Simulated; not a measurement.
AlB2 (P6/mmm), relaxed with PBE (plane waves, PAW): a = b = 3.0092 Å, c = 3.2802 Å, α = β = 90.00°, γ = 120.00°.

- ΔH_f (eV/atom): -0.04
- B₀ by P(V) fit (GPa): 177

Question: The same phase is relaxed and computed with PBEsol in the same code. What are the cell and these values now?

Answer: a = 2.998 Å, b = 2.998 Å, c = 3.264 Å, α = 90.00°, β = 90.00°, γ = 120.00°.

- ΔH_f (eV/atom): -0.07
- B₀ by P(V) fit (GPa): 183

All cells were relaxed under the symmetry of their starts (and spin orders); stability against distortions was not tested throughout.

Potentials: the later of the program's two PAW sets.

The program is a plane-wave DFT code.

Formation energies count from the lowest solids of the elements computed at the same level, not from gases.
